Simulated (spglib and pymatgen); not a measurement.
Space group P-3m1 (No. 164); a = b = 3.640 Å, c = 6.056 Å, α = β = 90.00°, γ = 120.00°

```
atom  site  symmetry       x       y       z
----  ----  --------  ------  ------  ------
Hf      1a      -3m.  0.0000  0.0000  0.0000
S       2d       3m.  0.3333  0.6667  0.2360
```

Q: What layers does a cut along (001) meet, and what is the surface unit cell?

A: Surface mesh 3.640 Å × 3.640 Å, angle 120.0°, area 11.47 Å². The stacking repeats (up to a lateral shift) every 6.056 Å. Layers (atoms within 0.1 Å grouped), per mesh:

```tsv
layer	height (Å)	atoms	formal charge	gap to next (Å)
1	0.00	S	-2	1.43
2	1.43	Hf	+4	1.43
3	2.86	S	-2	3.20
```

With formal charges Hf +4, S -2: the layers are charged, but a repeat unit that starts at layer 1 has no dipole, Tasker type II (non-polar for that cut).

The structure is the DFT-relaxed one (GGA, GGA+U or r2SCAN) of Materials Project entry mp-985829. Analysis: spglib and pymatgen, 0.01 Å.
